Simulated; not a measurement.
Given:

AlB2 (space group P6/mmm)

```xyz
3
Lattice="3.0077 0.0000 0.0000 -1.5039 2.6047 0.0000 0.0000 0.0000 3.2893" Properties=species:S:1:pos:R:3 pbc="T T T"
Al     0.0000     0.0000     0.0000
B      1.5039     0.8682     1.6447
B      0.0000     1.7365     1.6447
```

The volume is varied about the relaxed value V₀ at fixed cell shape. Symmetry pins the atoms to their sites.

The numbers are results of PBE (plane waves to 420 eV, PAW, scalar-relativistic), not measurements. k mesh 18×18×14 (Γ-centred), Fermi-Dirac smearing 0.05 eV. Energies are smeared free energies. Stress and pressure are positive under compression. With the shape held, the modulus is that of even scaling; a crystal free to change shape is softer. AlB2 was relaxed with its symmetry unable to fall. The PAW data are the program's earlier set. The zero of ΔE is the relaxed starting cell.

The scan covers V/V₀ from 0.940 to 1.060 in 9 points.

Question: What bulk modulus at fixed cell shape B₀ follows from a third-order Birch-Murnaghan fit?

Answer: 190 GPa.

Question: What is the fitted pressure derivative B₀′?

Answer: 3.8.

(A scan under strain: stresses follow from slopes of the energy per volume, elastic moduli from its curvatures.)
